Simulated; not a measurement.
V2SiN:
```xyz
8
Lattice="2.8936 0.0000 0.0000 -1.4468 2.5060 0.0000 0.0000 0.0000 12.0073" Properties=species:S:1:pos:R:3 pbc="T T T"
V      1.4468     0.8353     7.0765
V      0.0000     1.6706     4.9308
V      0.0000     1.6706     1.0729
V      1.4468     0.8353    10.9344
Si     1.4468     0.8353     3.0018
Si     0.0000     1.6706     9.0054
N      0.0000     0.0000     6.0036
N      0.0000     0.0000     0.0000
```

Relaxed with PBEsol. Special points in fractions of this cell's reciprocal vectors: Γ (0.000, 0.000, 0.000); M (0.500, 0.000, 0.000); K (0.333, 0.333, 0.000); A (0.000, 0.000, 0.500); L (0.500, 0.000, 0.500); H (0.333, 0.333, 0.500).

### Question
List the band energies nearest the Fermi level at these points for PBEsol in a plane-wave PAW code.

### Answer
In eV from the Fermi level; about four levels below and three above (degenerate sets whole), none deeper than 8.9 eV; points with the same levels are listed once.

| k | below | above |
|---|---|---|
| Γ | -0.89 -0.89 -0.79 -0.07 -0.07 | 0.10 0.10 0.87 0.87 |
| M | -3.43 -3.26 -3.07 -2.90 | 0.02 0.35 0.64 |
| K | -1.96 -0.82 -0.15 -0.15 | 0.37 0.37 0.93 |
| A | -0.92 -0.92 -0.92 -0.92 | 0.01 0.01 0.01 0.01 |
| L | -3.35 -3.35 -2.97 -2.97 | 0.25 0.25 0.51 0.51 |
| H | -1.44 -1.44 -0.29 -0.29 | 0.74 0.74 0.97 0.97 |

Space group P6_3/mmc. The start of the workflow was typed in or built on a structure type; neither database checked (COD, Materials Project) lists it. Its standing as an ambient phase is unchecked. The cell was relaxed with PBEsol under the symmetry of its start; its stability against distortions is not shown here. The workflow began spin-polarised and lost its moments.

Potentials: the earlier of the program's two PAW sets. The files were generated under PBE; for other functionals the program regenerates the frozen cores, and for LDA and PBEsol the local potential too.
